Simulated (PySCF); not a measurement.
Data sheet of C4H5ClSi (SMILES ClC1=C[SiH2]C=C1)

```json
[
 {"quantity": "dipole moment", "value": "1.20 D", "level": "CAM-B3LYP/def2-TZVP, PySCF", "conditions": "[1]"},
 {"quantity": "dipole moment", "value": "1.07 D", "level": "PBE/def2-TZVP, PySCF", "conditions": "[1]"},
 {"quantity": "highest occupied level", "value": "-8.22 eV", "level": "CAM-B3LYP/def2-TZVP, PySCF", "conditions": "[1]"},
 {"quantity": "highest occupied level", "value": "-5.95 eV", "level": "PBE/def2-TZVP, PySCF", "conditions": "[1]"},
 {"quantity": "mean static polarisability", "value": "81.1 bohr³", "level": "CAM-B3LYP/def2-TZVP, PySCF", "conditions": "[1]"},
 {"quantity": "mean static polarisability", "value": "84.9 bohr³", "level": "PBE/def2-TZVP, PySCF", "conditions": "[1]"},
 {"quantity": "orbital gap", "value": "7.49 eV", "level": "CAM-B3LYP/def2-TZVP, PySCF", "conditions": "[1]"},
 {"quantity": "orbital gap", "value": "3.20 eV", "level": "PBE/def2-TZVP, PySCF", "conditions": "[1]"}
]
```

[1] gas phase, geometry r2SCAN-D4/def2-SVP.

Each value carries the errors of the level beside it; levels differ from row to row.
